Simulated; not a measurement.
BaAl2 (cubic Laves, MgCu2 type)

```xyz
6
Lattice="0.0000 4.2541 4.2541 4.2541 0.0000 4.2541 4.2541 4.2541 0.0000" Properties=species:S:1:pos:R:3 pbc="T T T"
Ba     0.0000     0.0000     0.0000
Ba     2.1270     2.1270     2.1270
Al     5.3176     5.3176     5.3176
Al     5.3176     3.1905     3.1905
Al     3.1905     3.1905     5.3176
Al     3.1905     5.3176     3.1905
```

E(V) scan at fixed shape, V₀ the volume above. Symmetry pins the atoms to their sites.

Method: r2SCAN (plane waves to 500 eV, PAW, scalar-relativistic). k mesh 10×10×10 (Γ-centred), Fermi-Dirac smearing 0.05 eV. Energies are smeared free energies. Stress and pressure are positive under compression. BaAl2 was relaxed with its symmetry unable to fall. This structure of BaAl2 comes from the Materials Project and wasn't matched to a measured cell, so whether it has been observed is unchecked. The zero of ΔE is the relaxed starting cell. The last digit holds for this mesh only.

```
V (Å³/atom)  ΔE (meV/atom)
-----------  -------------
23.096                42.3
23.609                26.1
24.122                14.1
24.635                 6.1
25.149                 1.5
25.662                 0.0
26.175                 1.4
26.688                 5.3
27.202                11.5
27.715                19.9
28.228            withheld
```

Problem. Fit a third-order Birch-Murnaghan form (E₀, V₀, B₀, B₀′ free) to the given rows and predict ΔE at V = 28.228.

Solution. Least squares on the 10 given rows: ΔE = E₀ + (9V₀B₀/16)·y²·[2 + (B₀′ − 4)y], y = (V₀/V)^(2/3) − 1, with V₀ = 25.662 Å³/atom, B₀ = 44.17 GPa (160.2 GPa = 1 eV/Å³; the term in eV is multiplied by 1000), B₀′ = 4.11, E₀ = 0.01 meV/atom; root-mean-square residual 0.03 meV/atom. At 28.228 the fit gives 30.1 meV/atom; the calculation gives 30.0 meV/atom, so the extrapolation is off by 0.1 (+0.3 %). For the pressure the fit gives -3.5 GPa against the computed -3.5 GPa.

(Under strain, the slope of the energy per volume gives the stress and its curvature an elastic modulus.)
